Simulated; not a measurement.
A starting guess for Bi:

```xyz
2
Lattice="2.2740 1.3129 3.9533 -2.2740 1.3129 3.9533 0.0000 -2.6258 3.9533" Properties=species:S:1:pos:R:3 pbc="T T T"
Bi     0.0000     0.0000     2.7741
Bi     0.0000     0.0000     9.0859
```

Question: What pressure and largest force component does PBE (plane waves, PAW) find here?

Answer: 1.7 GPa and 0.18 eV/Å.

Question: Cell and atoms are relaxed under the start's symmetry. What changes?

Answer: The volume grows by 4.0 % and the energy changes by -7 meV/atom; space group R-3m. Structure at the end of this first relaxation, on a coarse k-mesh:
```xyz
2
Lattice="2.2932 1.3240 4.0435 -2.2932 1.3240 4.0435 0.0000 -2.6479 4.0435" Properties=species:S:1:pos:R:3 pbc="T T T"
Bi     0.0000     0.0000     2.8352
Bi     0.0000     0.0000     9.2952
```

The PBE relaxation kept the symmetry of its start. Scalar-relativistic: spin–orbit coupling is off unless named, which matters more the heavier the elements.

Potentials: the earlier of the program's two PAW sets.
